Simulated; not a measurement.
InPt$_{3}$C:
```
InPt3C
1.0
    4.22251     0.00000     0.00000
    0.00000     4.22251     0.00000
    0.00000     0.00000     4.22251
In Pt C
1 3 1
Direct
  0.00000   0.00000   0.00000
  0.00000   0.50000   0.50000
  0.50000   0.00000   0.50000
  0.50000   0.50000   0.00000
  0.50000   0.50000   0.50000
```

Relaxed with r²SCAN. Special points in fractions of this cell's reciprocal vectors: Γ (0.000, 0.000, 0.000); X (0.000, 0.500, 0.000); M (0.500, 0.500, 0.000); R (0.500, 0.500, 0.500).

Task: List the band energies nearest the Fermi level at these points for plane-wave PAW r²SCAN with spin–orbit coupling.

Result: In eV from the Fermi level; about four levels below and three above (degenerate sets whole), none deeper than 8.9 eV; points with the same levels are listed once.

```csv
k,below,above
Γ,-0.89 -0.89 -0.89 -0.89,1.05 1.05 1.83 1.83 1.83 1.83
X,-0.47 -0.47 -0.23 -0.23,1.30 1.30 3.03 3.03
M,-0.88 -0.88 -0.39 -0.39,0.99 0.99 2.26 2.26
R,-1.25 -1.25 -1.25 -1.25,0.99 0.99 0.99 0.99
```

Space group Pm-3m (anti-perovskite). The start of the workflow was typed in or built on a structure type; neither database checked (COD, Materials Project) lists it. Its standing as an ambient phase is unchecked. The r²SCAN relaxation kept the symmetry of its start; whether a distortion lowers the energy is not shown. The run is not spin-polarised. Its formation energy is positive at this level, so the cell may be metastable or incomplete.

Potentials: the earlier of the program's two PAW sets. The files were generated under PBE; for other functionals the program regenerates the frozen cores, and for LDA and PBEsol the local potential too.
